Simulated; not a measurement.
KRb2InCl6 (space group Fm-3m)

```
KRb2InCl6
1.0
    0.00000     5.44404     5.44404
    5.44404     0.00000     5.44404
    5.44404     5.44404     0.00000
K Rb In Cl
1 2 1 6
Direct
  0.50000   0.50000   0.50000
  0.75000   0.75000   0.75000
  0.25000   0.25000   0.25000
  0.00000   0.00000   0.00000
  0.76917   0.23083   0.23083
  0.23083   0.76917   0.76917
  0.23083   0.76917   0.23083
  0.76917   0.23083   0.76917
  0.23083   0.23083   0.76917
  0.76917   0.76917   0.23083
```

The slice is a {100} plane (indices of the conventional cell) through the point (0.769, 0.231, 0.769) (fractional), spanned by u = [100] and v = [0 1 -1] in vectors of this cell: u (7.70 Å) and v (7.70 Å, at 90° to u). It covers one period; positions are fractions (u, v).

Level of theory: r2SCAN (plane waves to 500 eV, PAW, scalar-relativistic). k mesh 5×5×5. These are valence fields of a PAW run, semicore shells included where kept as valence: close to a nucleus they are smooth pseudo fields. KRb2InCl6 was relaxed with its symmetry unable to fall. This structure of KRb2InCl6 comes from the Materials Project and wasn't matched to a measured cell, so whether it has been observed is unchecked.

### Question
Sketch the electron localisation function (ELF) on this plane as a map.

### Answer
```
|xx89962013799xxxx99985100268999x|
|x89984111258998x9999851001689999|
|99985111112699999998740001579999|
|99852122221268999987520000367899|
|76411211122125777764310000135677|
|321121xxx02211232211000000001122|
|001121xxxx1211000000000000000000|
|011121xxxx1211100000000000000000|
|4321220xx02212343321000000012234|
|87521221122136788765310000146778|
|99862122221378999987630000468999|
|99996211113799999999740001589999|
|xx998511126899xx999985100168999x|
|xx89972013799xxxx99985100268999x|
|xxx9973004899xxxx9998500016899xx|
|xx999720038999xxx99972000037999x|
|99999720037999999998400000158999|
|99998610026899999984000110015899|
|99987410015799999840015764101589|
|88875300003678887400279998610147|
|55542100001345552001799999961013|
|1110000000000110000599xxx9983000|
|0000000000000000001799xxxx995000|
|0000000000000000001699xxxx995000|
|12110000000011210004899xx9983000|
|66653100001456663101699999850014|
|88876300014688887510168998500168|
|99997510026899999851013553002689|
|99998610027999999985100000016899|
|x99997200379999x9998410000168999|
|xx99972004899xxxx99973000048999x|
|xxx9973004899xxxx9998510016899xx|
```
Scale: ten equal steps from 0.00 (start of '0') to 0.89 (end of '9'), in the order '0123456789'. Values: electron localisation function (ELF). The map has 32 points along u (one character each, u = 0 at the left) and 32 along v (v = 0 in the bottom row). Points within 0.5 Å of a nucleus are blanked (x), as the pseudised field means little there.
